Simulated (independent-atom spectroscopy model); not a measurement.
Simulated without chemical shifts from Dirac-Slater cross sections, dipole angular factors and TPP-2M paths; analyser transmission is flat. The TPP-2M gap parameter is 3 eV. Listed are full shells bound by more than 14 eV, with kinetic energy above 150 eV and area above 1 % of the strongest (a doublet is listed only if both partners pass the cuts on binding and kinetic energy, and then whole if its stronger partner passes 1 %); Auger lines and the 2s levels of N, O and F are left out, and shallow levels are bands in real solids. Conditions: photon energy 1486.7 eV, 45° between source and analyser; density 4.23 g/cm³.

**Question.** Which composition gives this spectrum?

```tsv
binding energy (eV)	relative intensity
32.6	20.7
58.7	10.8
453.8	100.0
460.2	51.5
532.0	98.2
560.9	54.0
```

In this model the signal per atom, relative to the largest, is 1.00 for the peak at 453.8, 0.491 for the peak at 532.0.

A. Ti₁₁O₁₄
B. TiO₂
C. Ti₃O₄
D. Ti₄O₅

**Answer.** B. Assignments: 32.6 Ti 3p, 58.7 Ti 3s, 453.8 Ti 2p3/2, 460.2 Ti 2p1/2, 532.0 O 1s, 560.9 Ti 2s. Intensity over signal per atom gives Ti 100.0/1.00 ≈ 100, O 98.2/0.491 ≈ 200, in the ratio 1 : 2.
